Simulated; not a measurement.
One crystal and one scan (frozen-phonon scan) at two levels, PBEsol (plane waves to 420 eV, PAW, scalar-relativistic) and PBE (plane waves to 420 eV, PAW, scalar-relativistic), each from its own relaxed cell and on its own mesh. The cell shown is that of PBEsol.

Starting cell, CaTiO3 (cubic perovskite):

```
CaTiO3
1.0
    7.68283     0.00000     0.00000
    3.84142     3.84142     0.00000
    0.00000     0.00000     3.84142
Ca Ti O
2 2 6
Direct
  0.00000   0.00000   0.00000
  0.50000   0.00000   0.00000
  0.00000   0.50000   0.50000
  0.50000   0.50000   0.50000
  0.75000   0.50000   0.50000
  0.25000   0.50000   0.50000
  0.00000   0.50000   0.00000
  0.50000   0.50000   0.00000
  0.25000   0.00000   0.50000
  0.75000   0.00000   0.50000
```

A phonon eigenvector at M = (0.5, 0.5, 0.0) is frozen into this cell: atom i moves by Q times the vector below, so Q is the largest atomic displacement, in Å. The cell is held. (q is in reciprocal vectors of the primitive cell; the cell shown is doubled to hold the pattern.)

```
atom       x       y      z
----  ------  ------  -----
O5     1.000   0.000  0.000
O6    -1.000   0.000  0.000
O9     0.000  -1.000  0.000
O10    0.000   1.000  0.000
```

Atoms not listed stay in place.

CaTiO3 is run without spin polarisation. CaTiO3 was relaxed with its symmetry unable to fall. The PAW data are the program's earlier set. This is a high-temperature form of CaTiO3. Percentages come from the unrounded values. Both scans cover Q from -0.100 to 0.100 Å.

Results of PBEsol:

| Property | Value |
|---|---|
| Lattice constant a (Å) | 3.841 |
| Energy at Q = 0.100 Å (meV/cell) | 416 |
| Harmonic wavenumber from the curvature (finite differences) (cm⁻¹ (negative: imaginary)) | 574 |
| Space group of the distorted cell | P4/mbm (No. 127), lowered from Pm-3m |
| Symmetry of the curve | even: the same for both signs |
| Shape of the curve | a single well with its minimum at or next to zero displacement |

**Question.** What does PBE give for the same quantities?

**Answer.** 
```
quantity                                                                                    PBE     PBEsol − PBE
----------------------------------------------------------------------------------------  -----  ---------------
Lattice constant a (Å)                                                                    3.882  -0.041 (-1.1 %)
Energy at Q = 0.100 Å (meV/cell)                                                            363      +53 (+14 %)
Harmonic wavenumber from the curvature (finite differences) (cm⁻¹ (negative: imaginary))    535     +39 (+7.2 %)
```

PBEsol gives the higher value for: energy at Q = 0.100 Å; harmonic wavenumber from the curvature. PBEsol gives the lower value for: lattice constant a. Both give the same space group of the distorted cell: P4/mbm (No. 127), lowered from Pm-3m. Neither level is exact: the differences show how much the result hangs on the functional.

(For displaced atoms, the force is minus the slope of the energy, and its curvature is a force constant, which sets phonon frequencies.)
